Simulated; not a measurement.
Relaxed MgSe (rock salt):

```
MgSe
1.0
    0.00000     2.73611     2.73611
    2.73611     0.00000     2.73611
    2.73611     2.73611     0.00000
Se Mg
1 1
Cartesian
  0.00000   0.00000   0.00000
  2.73611   2.73611   2.73611
```

The atoms are displaced by Q × the pattern below (from a DFPT mode at Γ, largest move 1; Q in Å), at fixed cell. It is one choice among 3 degenerate patterns.

```json
[
 {"atom": "Se1", "x": "0.000", "y": "0.000", "z": "-0.308"},
 {"atom": "Mg2", "x": "0.000", "y": "0.000", "z": "1.000"}
]
```

Level of theory: r2SCAN (plane waves to 500 eV, PAW, scalar-relativistic). k mesh 10×10×10 (Γ-centred), Fermi-Dirac smearing 0.05 eV. The energy includes the smearing's −TS. MgSe was relaxed with its symmetry unable to fall. The zero of ΔE is the undisplaced structure.

| Q (Å) | ΔE (meV/cell) |
|---|---|
| -0.180 | 74.0 |
| -0.150 | 49.1 |
| -0.120 | withheld |
| -0.090 | 16.4 |
| -0.060 | 7.1 |
| -0.030 | 1.8 |
| 0.000 | 0.0 |
| 0.030 | 1.8 |
| 0.060 | 7.1 |
| 0.090 | 16.4 |
| 0.120 | withheld |
| 0.150 | 49.1 |
| 0.180 | 74.0 |

**Question.** Fit an even polynomial form (powers 2, 4) to the given rows and predict ΔE at Q = -0.120.

**Answer.** Least squares on the 11 given rows: ΔE = (1944)·Q² + (10510)·Q⁴, in meV/cell with Q in Å; root-mean-square residual 0.03 meV/cell. At -0.120 the fit gives 30.2 meV/cell; the calculation gives 30.2 meV/cell, the same to the digits shown. The quadratic term alone would give 28.0 meV/cell.

(A displaced cell: forces are minus the slopes of the energy, force constants its curvatures, and phonons follow from these.)
